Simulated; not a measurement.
# SnSe, first-principles data

SnSe (zinc blende, F-43m), a = 6.7422 Å, b = 6.7422 Å, c = 6.7422 Å, α = 90.00°, β = 90.00°, γ = 90.00°; the cell used has 2 atoms.

Space group F-43m (No. 216), zinc blende; conventional cell a = b = c = 6.742 Å, α = β = γ = 90.00°.

Method: the unnamed program at the HSE06 level (PAW). Structure relaxed to zero pressure with the same functional. Other levels are named where they apply.

### Cell and energy

- Volume per atom = 38.31 Å³
- Density = 4.28 g/cm³

### Electronic structure

- Band gap = 0.33 eV (indirect)
- Valence-band maximum = at W
- Conduction-band minimum = at X (3 equivalent valleys)
- Smallest direct gap on the standard path = 1.05 eV
- Gap with spin–orbit coupling = 0.18 eV (at the special points and the edges found without it)

### Mechanics

* **Bulk modulus (Birch–Murnaghan fit)**: 33.7 GPa
* **Pressure derivative B′**: 3.9

### Charges

- Bader charges: Se -0.94, Sn +0.94 e

A made-up cell: these elements were put on the sites of a structure type; neither database checked (COD, Materials Project) lists it. It is not the phase usual at ambient conditions (space group No. 62). The cell was relaxed with HSE06 under the symmetry of its start; whether a distortion lowers the energy is not shown. The hybrid was solved on a coarse mesh, the path and, where they were found, the r²SCAN edge points; its band edges are the extreme levels among these. Spin–orbit coupling is left out wherever it is not named.

Potentials: the later of the program's two PAW sets.
